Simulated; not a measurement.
The relaxed structure here is a generated cell of Zr: the first start was made by a random draw of sites in a space group, and the end was not matched to a known phase here, so it may be hypothetical. Known forms of Zr include space group No. 194.

The end point of a relaxation of Zr. Calculation: PBE (plane waves to 420 eV, PAW, scalar-relativistic).

```xyz
6
Lattice="3.1485 0.0000 0.0000 0.0000 4.8480 0.0000 -1.5763 0.0000 9.1317" Properties=species:S:1:pos:R:3 pbc="T T T"
Zr    -0.7875     1.2120     5.3425
Zr     2.3614     3.6360     0.7456
Zr     0.7864     3.6360     6.7765
Zr     2.3597     3.6360     3.7892
Zr    -0.7892     1.2120     8.3861
Zr     0.7858     1.2120     2.3552
```

Task: Find the space group and the Wyckoff positions (tolerance 0.01 Å).

Result: Space group Cmcm (No. 63); a = 3.1485 Å, b = 18.2634 Å, c = 4.8480 Å, α = β = γ = 90.00°

```json
[
 {"atom": "Zr", "site": "4c", "symmetry": "m2m", "x": "0.0000", "y": "0.0428", "z": "0.7500"},
 {"atom": "Zr", "site": "4c", "symmetry": "m2m", "x": "0.0000", "y": "0.2089", "z": "0.7500"},
 {"atom": "Zr", "site": "4c", "symmetry": "m2m", "x": "0.0000", "y": "0.6213", "z": "0.2500"}
]
```

Task: Give the shortest distances between elements (the closest pairs, up to four, under 3.6 Å).

Result: Zr–Zr 2.88 Å.

```yaml
volume_per_atom: 23.23 Å³
band_gap: zero (metallic)
Density of states at the Fermi level: about 1.4 states/eV/atom (0.05 eV Fermi–Dirac broadening, 15×10×5 k-mesh)
```

No spin polarisation in the result.

It was reached from a disturbed copy of a Pmmm (No. 47) cell, against which it lies -0.79 eV/atom.
